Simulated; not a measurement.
The end point of a relaxation of Ti. Space group P6₃/mmc (No. 194), hcp (Mg type). Level of theory: PBEsol (plane waves to 420 eV, PAW, scalar-relativistic).

```cif
data_Ti2
_chemical_formula_sum 'Ti2'
_space_group_name_H-M_alt 'P 1'
_space_group_IT_number 1
_cell_length_a 2.90043
_cell_length_b 2.90043
_cell_length_c 4.59023
_cell_angle_alpha 90.000
_cell_angle_beta 90.000
_cell_angle_gamma 120.000
loop_
_space_group_symop_operation_xyz
  'x, y, z'
loop_
_atom_site_label
_atom_site_type_symbol
_atom_site_fract_x
_atom_site_fract_y
_atom_site_fract_z
_atom_site_occupancy
Ti1 Ti 0.33333 0.66667 0.25000 1
Ti2 Ti 0.66667 0.33333 0.75000 1
```

```json
{
 "volume_per_atom": "16.72 Å³",
 "density": "4.75 g/cm³",
 "band_gap": "zero (metallic)",
 "Density of states at the Fermi level": "about 0.94 states/eV/atom (0.05 eV Fermi–Dirac broadening, 18×18×10 k-mesh)",
 "shortest_distances": "Ti–Ti 2.84 Å",
 "k-mesh": "18×18×10"
}
```

No spin polarisation in the result.

The run could not lose the symmetry of its start.

It was reached from a disturbed copy of a P6/mmm (No. 191) cell, against which it lies -1.49 eV/atom.
